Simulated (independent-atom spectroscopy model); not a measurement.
PrCu₂: calculated X-ray and electron spectroscopy data

Density 7.654 g/cm³ (from a DFT-relaxed cell); formula mass 268 g/mol; mass fractions Pr 52.6 %, Cu 47.4 %.

**Electron mean free paths.** Computed with TPP-2M (inelastic) and free-atom Dirac partial waves (elastic, transport); the effective attenuation length for overlayers is L = λ(1 − 0.738 ω) with albedo ω = λ/(λ + λ_tr). The TPP-2M gap parameter is set to 0, which shortens the paths if the solid is an insulator. Both formulas are extrapolated above 2 keV.

TPP-2M valence count per formula unit: 31; free-electron plasmon energy 27.1 eV.

| energy (eV) | inelastic λ (nm) | elastic (nm) | transport (nm) | albedo | attenuation length (nm) |
| --- | --- | --- | --- | --- | --- |
| 100 | 0.464 | 0.327 | 1.14 | 0.288 | 0.365 |
| 300 | 0.738 | 0.499 | 1.44 | 0.339 | 0.553 |
| 700 | 1.29 | 0.747 | 2.99 | 0.302 | 1.01 |
| 1190 | 1.92 | 0.984 | 5.52 | 0.258 | 1.55 |
| 1200 | 1.93 | 0.988 | 5.57 | 0.257 | 1.56 |
| 2000 | 2.86 | 1.30 | 10.7 | 0.212 | 2.42 |
| 5000 | 6.01 | 2.22 | 38.8 | 0.134 | 5.42 |
| 9420 | 10.2 | 3.32 | 101 | 0.092 | 9.52 |

**X-ray optical constants.** With n = 1 − δ + iβ, δ and β are computed by summing Henke factors over the formula unit; they are rough near edges. The attenuation length counts photoabsorption alone, and no critical angle is given where β exceeds 0.3 δ.

```
hν (eV)          δ          β  attenuation length (μm)  critical angle (°)
   58.4  6.999e-02  5.913e-02                   0.0286                   –
 1486.7  5.234e-04  2.506e-04                    0.265                   –
   1740  4.171e-04  1.517e-04                    0.374                   –
 2293.2  2.521e-04  5.830e-05                    0.738                1.29
   3560  1.048e-04  1.229e-05                     2.25               0.829
 4510.8  6.425e-05  5.278e-06                     4.14               0.649
   4820  5.588e-05  4.162e-06                     4.92               0.606
 5414.7  4.341e-05  2.741e-06                     6.65               0.534
 6930.3  2.654e-05  3.634e-06                     3.92               0.417
  10400  1.259e-05  1.450e-06                     6.54               0.287
```

The total electron density is 2.01 per Å³.

**X-ray fluorescence.** Calculated with the Sherman equation for a thick sample under monochromatic light: primary fluorescence only, ideal detector. Only a fixed set of main lines is modelled (Kα, Kβ; from Sc Lℓ, Lη, Lα, Lβ1-4,6,15, Lγ1-3; from Gd Mα and Mβ, which are rough), and Siegbahn partners within 80 eV are merged at their weighted mean. Lines under 1 keV or 0.3 % are left out.

Conditions: 20.216 keV photons, incidence 60°, take-off 40° from the surface.

```
energy (keV)  assignment  relative intensity  depth (μm)
       4.453       Pr Lℓ                0.37         2.4
       5.031    Pr Lα1,2                12.5         3.2
       5.489      Pr Lβ1                 9.2         3.9
       5.497      Pr Lβ4                 2.1         3.9
       5.593      Pr Lβ3                 3.2         4.1
       5.851   Pr Lβ2,15                 2.9         4.5
       6.327      Pr Lγ1                 1.1         2.7
       6.610    Pr Lγ2,3                0.74         2.4
       8.041    Cu Kα1,2               100.0         3.3
       8.905    Cu Kβ1,3                17.0         4.2
```

The depth is the 1/e sampling depth of each line in this geometry.
